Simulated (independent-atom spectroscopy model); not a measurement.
## Electron backscattering and penetration of Na₂TiF₆

Material: Na₂TiF₆, density 2.849 g/cm³ (from a DFT-relaxed cell). Simulated by single-scattering Monte Carlo in a thick homogeneous target (6000 tracks per energy, so values carry statistical noise): Dirac partial-wave elastic cross sections of free atoms and continuous slowing down by the Joy-Luo formula, without straggling or secondary electrons. Tracks are followed down to 3 % of the beam energy or 100 eV, whichever is larger.

Beam tilt 70° from the normal.

```
beam (keV)  backscatter coefficient  mean exit energy / beam energy  depth holding 99 % of tracks (nm)  median deposition depth (nm)  radius holding 90 % of exits (nm)
         2                     0.44                            0.72                                 57                            12                                 43
         5                     0.46                            0.73                                250                            58                                190
        30                     0.46                            0.75                               5400                          1300                               4200
```

Run: 0.50 s of CPU time on 1 thread of Intel(R) Xeon(R) Processor @ 2.60GHz (shared host), peak memory 0.87 GiB.
